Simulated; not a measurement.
Polymorphs of ZnS, each relaxed with DFT-PBEsol with PAW potentials:

A: zinc blende (F-43m)
a = b = c = 5.356 Å, α = β = γ = 90.00°

```
atom  site  symmetry       x       y       z
----  ----  --------  ------  ------  ------
Zn      4a      -43m  0.0000  0.0000  0.0000
S       4c      -43m  0.2500  0.2500  0.2500
```

B: NiAs type (P6_3/mmc)
a = b = 3.5649 Å, c = 5.8165 Å, α = β = 90.00°, γ = 120.00°

```tsv
atom	site	symmetry	x	y	z
Zn	2a	-3m.	0.0000	0.0000	0.0000
S	2c	-6m2	0.3333	0.6667	0.2500
```

Rank these by energy per atom at 0 K (lowest first), as PBEsol gives it.

A (+0 meV/atom), B (+295 meV/atom)

Give each one's gap.

A 2.08 eV; B 0.27 eV.

Typed or built starts, not in the databases checked: B. Not the usual ambient phase: B. All cells were relaxed under the symmetry of their starts (and spin orders); stability against distortions was not tested throughout.

Energies hold the estimated change up to a 700 eV cutoff; steps of a few meV lie near the error of the meshes.

Potentials: the earlier of the program's two PAW sets. The files were generated under PBE; for other functionals the program regenerates the frozen cores, and for LDA and PBEsol the local potential too.
